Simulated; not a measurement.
The relaxed structure here is a generated cell of TaSi2: the first start was made by placing the elements on the sites of a structure type, and the end was not matched to a known phase here, so it may be hypothetical. Known forms of TaSi2 include space group No. 181.

One stationary structure of TaSi2. Space group Pnma (No. 62). Level of theory: PBE (plane waves to 420 eV, PAW, scalar-relativistic).

```cif
data_Si8Ta4
_chemical_formula_sum 'Si8 Ta4'
_space_group_name_H-M_alt 'P 1'
_space_group_IT_number 1
_cell_length_a 4.85507
_cell_length_b 4.46374
_cell_length_c 8.23486
_cell_angle_alpha 90.000
_cell_angle_beta 90.000
_cell_angle_gamma 90.000
loop_
_space_group_symop_operation_xyz
  'x, y, z'
loop_
_atom_site_label
_atom_site_type_symbol
_atom_site_fract_x
_atom_site_fract_y
_atom_site_fract_z
_atom_site_occupancy
Si1 Si 0.64686 0.25000 0.79655 1
Si2 Si 0.14686 0.25000 0.70345 1
Si3 Si 0.35314 0.75000 0.20345 1
Si4 Si 0.85314 0.75000 0.29655 1
Si5 Si 0.13151 0.25000 0.02171 1
Si6 Si 0.63151 0.25000 0.47829 1
Si7 Si 0.86849 0.75000 0.97829 1
Si8 Si 0.36849 0.75000 0.52171 1
Ta1 Ta 0.62798 0.25000 0.13071 1
Ta2 Ta 0.12798 0.25000 0.36929 1
Ta3 Ta 0.37202 0.75000 0.86929 1
Ta4 Ta 0.87202 0.75000 0.63071 1
```

```json
{
  "volume_per_atom": "14.87 Å³",
  "band_gap": "zero (metallic)",
  "Density of states at the Fermi level": "about 0.31 states/eV/atom (0.05 eV Fermi–Dirac broadening, 8×9×5 k-mesh)",
  "shortest_distances": "Si–Si 2.55 Å; Si–Ta 2.57 Å; Ta–Ta 3.12 Å",
  "k-mesh": "8×9×5"
}
```

Band energies at high-symmetry points (eV from the Fermi level; labels of this space group; no spin-orbit coupling), from −5 eV up to 2.2 eV:

```json
[
 {"point": "Γ", "energies": "-4.92 -4.57 -4.09 -3.98 -3.73 -3.45 -3.17 -2.99 -2.24 -2.12 -1.99 -1.69 -1.69 -0.76 -0.72 -0.33 -0.33 1.00 1.25 1.29 1.97"},
 {"point": "X", "energies": "-4.35 -4.35 -3.82 -3.82 -3.77 -3.77 -3.29 -3.29 -1.77 -1.77 -1.23 -1.23 -0.85 -0.85 -0.42 -0.42 0.47 0.47 1.45 1.45 2.09 2.09"},
 {"point": "S", "energies": "-2.95 -2.95 -2.95 -2.95 -2.06 -2.06 -2.06 -2.06 -0.96 -0.96 -0.96 -0.96 -0.24 -0.24 -0.24 -0.24 1.79 1.79 1.79 1.79"},
 {"point": "Y", "energies": "-4.59 -4.59 -4.07 -4.07 -3.77 -3.77 -2.48 -2.48 -2.23 -2.23 -2.00 -2.00 -1.51 -1.51 -0.91 -0.91 1.93 1.93 2.01 2.01"},
 {"point": "Z", "energies": "-4.85 -4.85 -3.46 -3.46 -3.34 -3.34 -2.69 -2.69 -2.62 -2.62 -2.21 -2.21 -1.93 -1.93 -0.79 -0.79 0.50 0.50 1.20 1.20 2.09 2.09"},
 {"point": "U", "energies": "-3.91 -3.91 -3.80 -3.80 -3.36 -3.36 -2.28 -2.28 -2.04 -2.04 -1.10 -1.10 -0.76 -0.76 -0.68 -0.68 -0.42 -0.42 1.29 1.29 1.77 1.77 1.85 1.85"},
 {"point": "R", "energies": "-4.16 -4.16 -4.16 -4.16 -1.58 -1.58 -1.58 -1.58 -0.87 -0.87 -0.87 -0.87 -0.14 -0.14 -0.14 -0.14 1.24 1.24 1.24 1.24"},
 {"point": "T", "energies": "-4.87 -4.87 -3.78 -3.78 -3.46 -3.46 -2.40 -2.40 -2.29 -2.29 -1.98 -1.98 -1.83 -1.83 -0.33 -0.33 0.33 0.33"}
]
```

No spin polarisation in the result.

The run could not lose the symmetry of its start: the end is stationary, and may be a saddle point rather than a minimum.
